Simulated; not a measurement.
A starting guess for WC:

```
CELL_PARAMETERS angstrom
      0.00000     2.29200     2.29200
      2.29200     0.00000     2.29200
      2.29200     2.29200     0.00000
ATOMIC_POSITIONS crystal
  C  0.00000 0.00000 0.00000
  W  0.50000 0.50000 0.50000
```

Question: What pressure does DFT-PBE with PAW potentials find here?

Answer: -36.7 GPa.

Question: Cell and atoms are relaxed under the start's symmetry. What changes?

Answer: The volume shrinks by 12.7 % and the energy changes by -198 meV/atom; space group Fm-3m. Structure at the end of this first relaxation, on a coarse k-mesh:
```
CELL_PARAMETERS angstrom
      0.00000     2.19078     2.19078
      2.19078     0.00000     2.19078
      2.19078     2.19078     0.00000
ATOMIC_POSITIONS crystal
  C  0.00000 0.00000 0.00000
  W  0.50000 0.50000 0.50000
```

The cell is a constructed one: a structure type filled with these elements; the Crystallography Open Database copy checked does not list it. It is not the phase usual at ambient conditions (space group No. 187). The PBE relaxation kept the symmetry of its start; whether a distortion lowers the energy is not shown. The run is not spin-polarised. Its formation energy is positive at this level, so the cell may be metastable or incomplete. Scalar-relativistic: spin–orbit coupling is off unless named, which matters more the heavier the elements.

Potentials: the later of the program's two PAW sets.
